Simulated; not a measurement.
MnPt:
```
CELL_PARAMETERS angstrom
      4.00563     0.00000     0.00000
      0.00000     4.00563     0.00000
      0.00000     0.00000     3.66434
ATOMIC_POSITIONS crystal
  Mn 0.00000 0.00000 0.00000
  Pt 0.50000 0.00000 0.50000
  Mn 0.50000 0.50000 0.00000
  Pt 0.00000 0.50000 0.50000
```
The run started spin-polarised and ended antiferromagnetic, with the moments of the cell's two Mn atoms antiparallel.

Relaxed with r²SCAN. Special points in fractions of this cell's reciprocal vectors: Γ (0.000, 0.000, 0.000); X (0.000, 0.500, 0.000); M (0.500, 0.500, 0.000); Z (0.000, 0.000, 0.500); R (0.000, 0.500, 0.500); A (0.500, 0.500, 0.500).

### Question
List the band energies nearest the Fermi level at these points for DFT-r²SCAN with PAW potentials.

### Answer
In eV from the Fermi level; about four levels below and three above (degenerate sets whole), none deeper than 8.9 eV; points with the same levels are listed once.

```json
[
 {"k": "Γ ↑", "below": "-1.25 -1.08 -1.08 -0.20", "above": "0.62 0.62 1.73"},
 {"k": "X ↑", "below": "-2.93 -2.90 -2.28 -1.11", "above": "0.89 0.91 1.31"},
 {"k": "M ↑", "below": "-3.26 -3.26 -2.39 -2.28 -2.09", "above": "0.82 0.82 1.10 1.10"},
 {"k": "Z ↑", "below": "-2.89 -2.89 -2.25 -1.61 -0.19", "above": "0.25 0.25 0.59"},
 {"k": "R ↑", "below": "-2.82 -2.80 -2.63 -1.79", "above": "0.04 0.98 1.12"},
 {"k": "A ↑", "below": "-1.22 -1.22 -1.15 -1.11 -0.81", "above": "1.22 1.22 1.72"}
]
```

Space group P4/mmm (L1₀ or tetragonal B2). The workflow started from a Materials Project entry (that database holds measured and hypothetical structures alike); the Crystallography Open Database files this formula in space group No. 123, but the cells were not matched. Whether it is the stable phase at ambient conditions was not checked. The cell keeps a stress of up to 0.2 GPa. The cell was relaxed with r²SCAN under the symmetry of its start, as lowered by the spin order; its stability against distortions is not shown here. Spin order of the final state: antiferromagnetic, chosen from 5 collinear starts compared on coarse meshes (ties went to the first, and starts can fall back to one state), not a proven ground state. Other orbital occupations within this spin state were not tried. For itinerant 3d metals, meta-GGAs of the SCAN family and hybrids are commonly reported to give too large moments. Point labels and valley counts follow the cell and symmetry of the run, lower than the named group. Scalar-relativistic: spin–orbit coupling is off unless named, which matters more the heavier the elements.

Potentials: the later of the program's two PAW sets.
